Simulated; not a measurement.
The relaxed structure here is a generated cell of Rh: the first start was made by placing the elements on the sites of a structure type, and the end was not matched to a known phase here, so it may be hypothetical. Known forms of Rh include space group No. 225.

One stationary structure of Rh. Space group Pm-3n (No. 223). The numbers are results of PBEsol (plane waves to 420 eV, PAW, scalar-relativistic), not measurements.

```cif
data_Rh8
_chemical_formula_sum 'Rh8'
_space_group_name_H-M_alt 'P 1'
_space_group_IT_number 1
_cell_length_a 4.81747
_cell_length_b 4.81747
_cell_length_c 4.81747
_cell_angle_alpha 90.000
_cell_angle_beta 90.000
_cell_angle_gamma 90.000
loop_
_space_group_symop_operation_xyz
  'x, y, z'
loop_
_atom_site_label
_atom_site_type_symbol
_atom_site_fract_x
_atom_site_fract_y
_atom_site_fract_z
_atom_site_occupancy
Rh1 Rh 0.25000 0.00000 0.50000 1
Rh2 Rh 0.75000 0.00000 0.50000 1
Rh3 Rh 0.00000 0.50000 0.25000 1
Rh4 Rh 0.00000 0.50000 0.75000 1
Rh5 Rh 0.50000 0.25000 0.00000 1
Rh6 Rh 0.50000 0.75000 0.00000 1
Rh7 Rh 0.00000 0.00000 0.00000 1
Rh8 Rh 0.50000 0.50000 0.50000 1
```

```json
{
 "volume_per_atom": "13.98 Å³",
 "band_gap": "no gap (metallic)",
 "Density of states at the Fermi level": "about 1.9 states/eV/atom (0.05 eV Fermi–Dirac broadening, 10×10×10 k-mesh)",
 "shortest_distances": "Rh–Rh 2.41 Å",
 "k-mesh": "10×10×10"
}
```

Band energies at high-symmetry points (eV from the Fermi level; labels of this space group; no spin-orbit coupling), from −5 eV up to 1.5 eV:

```csv
point,energies
Γ,-4.86 -4.43 -4.43 -4.43 -4.15 -4.15 -4.15 -3.79 -3.61 -3.61 -3.45 -3.45 -2.63 -2.63 -2.63 -2.16 -2.16 -2.16 -1.33 -1.33 -1.33 -1.16 -1.16 -1.16 -0.87 -0.87 -0.33 -0.33 0.22 0.22 0.22 0.64 0.64 0.64
X,-4.97 -4.97 -4.25 -4.25 -3.90 -3.90 -3.68 -3.68 -3.23 -3.23 -3.01 -3.01 -2.44 -2.44 -2.30 -2.30 -1.85 -1.85 -1.77 -1.77 -1.57 -1.57 -0.82 -0.82 -0.31 -0.31 -0.18 -0.18 -0.15 -0.15 0.61 0.61 1.21 1.21
M,-4.42 -4.32 -4.32 -4.25 -4.08 -4.08 -4.04 -4.04 -3.52 -3.38 -3.30 -3.16 -3.02 -3.02 -2.56 -2.56 -2.21 -2.21 -2.13 -1.97 -1.18 -0.85 -0.82 -0.77 -0.69 -0.69 -0.58 -0.15 -0.15 0.01 0.27 0.30 0.30 0.62 0.77 0.77 1.39
R,-4.64 -4.64 -4.64 -4.64 -4.53 -4.53 -3.63 -3.63 -3.63 -3.63 -3.63 -3.63 -2.89 -2.89 -2.89 -2.89 -2.89 -2.89 -1.51 -1.51 -1.51 -1.51 -1.51 -1.51 -0.11 -0.11 -0.11 -0.11 -0.11 -0.11 0.03 0.03 0.03 0.03
```

No spin polarisation in the result.

The run could not lose the symmetry of its start: the end is stationary, and may be a saddle point rather than a minimum.

All atoms sit on sites fixed by symmetry, so only the cell could relax.
